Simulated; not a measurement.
Here is the system:

Al3Ni2:
Space group P-3m1 (No. 164); a = b = 4.0430 Å, c = 4.9057 Å, α = β = 90.00°, γ = 120.00°

| atom | site | symmetry | x | y | z |
|---|---|---|---|---|---|
| Al | 1a | -3m. | 0.0000 | 0.0000 | 0.0000 |
| Al | 2d | 3m. | 0.6667 | 0.3333 | 0.3524 |
| Ni | 2d | 3m. | 0.3333 | 0.6667 | 0.1466 |

This is the PBE-relaxed structure.

Task: All from PBE in a plane-wave PAW code, unless another level is named. Give the density of states at the Fermi level.

Result: 0.27 states/eV per atom (mean over ±0.08 eV).

Task: And the formation energy from the elements (no fitted shifts)?

Result: -0.61 eV/atom.

The first step of the workflow began from a Materials Project structure, measured or hypothetical; the Crystallography Open Database copy checked does not list it. Whether it is the stable phase at ambient conditions was not checked. The cell keeps a stress of up to 0.2 GPa. The cell was relaxed with PBE under the symmetry of its start; of distortions, only those at the zone centre were tested. The run is not spin-polarised. Axis ratios of metals converge slowly with the k-mesh, so a and c are less sure than the volume. The references are the lowest solids computed at this level, not always the standard phases.

Potentials: the later of the program's two PAW sets.
